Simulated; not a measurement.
Problem. Ca (bcc (W type), Im-3m) is relaxed with plane-wave PAW r²SCAN+D4. What lattice parameters of the conventional cell result?

Solution. a = 4.408 Å.

This is a known high-temperature phase of the composition, computed here at zero pressure and temperature. The r²SCAN+D4 relaxation kept the symmetry of its start; its stability against distortions is not shown here. The pairwise dispersion correction was not fitted to metals.

Potentials: the later of the program's two PAW sets.
